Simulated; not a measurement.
Ga₂O₃ in space group C2/m (No. 12; Pearson symbol mS20) under volume change, PBE (plane waves, PAW), shape and atoms relaxed at each volume.

```
V (Å³/atom)  E − E(relaxed) (meV/atom)  P (GPa)  gap on the k-mesh (eV)
-----------  -------------------------  -------  ----------------------
9.978                                ?        ?                       ?
10.307                            21.2    10.80                    2.50
10.636                             5.1     5.03                    2.26
10.964                             0.0     0.01                    2.02
11.293                             4.5    -4.31                    1.80
11.622                               ?        ?                       ?
11.951                            37.0   -11.12                    1.38
```

### Question
Some entries are withheld; supply them.

### Answer

- 9.978, E − E(relaxed) (meV/atom): 49.9
- 9.978, P (GPa): 17.24
- 9.978, gap on the k-mesh (eV): 2.75
- 11.622, E − E(relaxed) (meV/atom): 17.3
- 11.622, P (GPa): -8.01
- 11.622, gap on the k-mesh (eV): 1.59

### Question
What does a third-order Birch–Murnaghan fit give for V₀, B₀ and B′?

### Answer
V₀ = 10.97 Å³/atom, B₀ = 153 GPa, B′ = 3.8.

### Question
How does the gap respond to pressure near equilibrium?

### Answer
dE_g/d ln V ≈ -7.6 eV, so dE_g/dP = −(dE_g/d ln V)/B₀ ≈ 49 meV/GPa (for the gap sampled on this mesh).

The PBE relaxation kept the symmetry of its start. Spin–orbit coupling is left out wherever it is not named.

Potentials: the earlier of the program's two PAW sets.
